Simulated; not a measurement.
Given:

MgS:
Space group Fm-3m (No. 225); a = 5.2029 Å, b = 5.2029 Å, c = 5.2029 Å, α = 90.00°, β = 90.00°, γ = 90.00°

```
atom  site  symmetry       x       y       z
----  ----  --------  ------  ------  ------
Mg      4a      m-3m  0.0000  0.0000  0.0000
S       4b      m-3m  0.5000  0.5000  0.5000
```
(The calculation used a cell of 2 atoms; values per cell refer to that cell.)

This is the r²SCAN-relaxed structure.

Task: All from r²SCAN in a plane-wave PAW code, unless another level is named. Predict the Bader charges.

Result: Mg +1.71, S -1.71 e.

Symmetry was held in the r²SCAN relaxation.

Potentials: the later of the program's two PAW sets.
